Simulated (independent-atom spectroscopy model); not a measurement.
## ScPt: microprobe k-ratios

Material: ScPt, density 11.4 g/cm³ (from a cell in the Crystallography Open Database). k-ratios are calculated against notional pure-element standards by Monte Carlo with 8000 tracks; absorption is included, secondary fluorescence is not, and H to Be give no line.

Beam 15 keV at normal incidence, take-off angle 52.5°.

```
 line  mass share (%)  k-ratio  k / mass fraction  escaping fraction  mean depth (nm)
Sc Kα            18.7    0.200               1.07               0.85              140
Pt Mα            81.3    0.768               0.94               0.81              160
```

Run: 0.48 s of CPU time on 1 thread of Intel(R) Xeon(R) Processor @ 2.60GHz (shared host), peak memory 0.87 GiB. The time includes the standards where they had not yet been cached.
